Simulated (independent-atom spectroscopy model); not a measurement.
# X-ray reflectivity of In / ZrO₂ / BaTiO₃ / La₂O₃ / GaN

Simulated: specular X-ray reflectivity by Parratt recursion with Névot-Croce roughness and Henke factors; no beam divergence or background; θ is the grazing angle of incidence, not 2θ. Photon energy 8047.8 eV; layers from the top.

```
 layer  density (g/cm³)  thickness (nm)  roughness of its top (nm)
    In             7.23            7.84                        0.2
  ZrO₂              5.3            3.52                       0.54
BaTiO₃             5.41            2.38                       0.15
 La₂O₃             6.06            2.88                       0.56
   GaN             6.15       substrate                       0.94
```

(θ (°), log₁₀ R): (0.100, -0.03), (0.150, -0.04), (0.200, -0.06), (0.250, -0.09), (0.300, -0.14), (0.350, -0.50), (0.400, -0.72), (0.450, -1.05), (0.500, -1.36), (0.550, -1.62), (0.600, -1.90), (0.650, -2.26), (0.700, -2.50), (0.750, -2.49), (0.800, -2.48), (0.850, -2.53), (0.900, -2.63), (0.950, -2.72), (1.000, -2.80), (1.050, -2.93), (1.100, -3.15), (1.150, -3.42), (1.200, -3.56), (1.250, -3.48), (1.300, -3.41), (1.350, -3.41), (1.400, -3.49), (1.450, -3.60), (1.500, -3.70), (1.550, -3.77), (1.600, -3.83), (1.650, -3.90), (1.700, -4.00), (1.750, -4.10), (1.800, -4.18), (1.850, -4.22), (1.900, -4.22), (1.950, -4.20), (2.000, -4.21), (2.050, -4.24), (2.100, -4.32), (2.150, -4.43), (2.200, -4.54), (2.250, -4.63), (2.300, -4.68), (2.350, -4.69), (2.400, -4.68), (2.450, -4.68), (2.500, -4.71), (2.550, -4.76), (2.600, -4.84), (2.650, -4.92), (2.700, -4.98), (2.750, -5.01), (2.800, -5.02), (2.850, -5.04), (2.900, -5.09), (2.950, -5.15), (3.000, -5.22), (3.050, -5.27)

The reflectivity stays below one half from 0.35° on. Away from its ends the grid shows 2 minima deeper than 0.02 in log₁₀ R, and log₁₀ R is -5.3 at 3.05°.
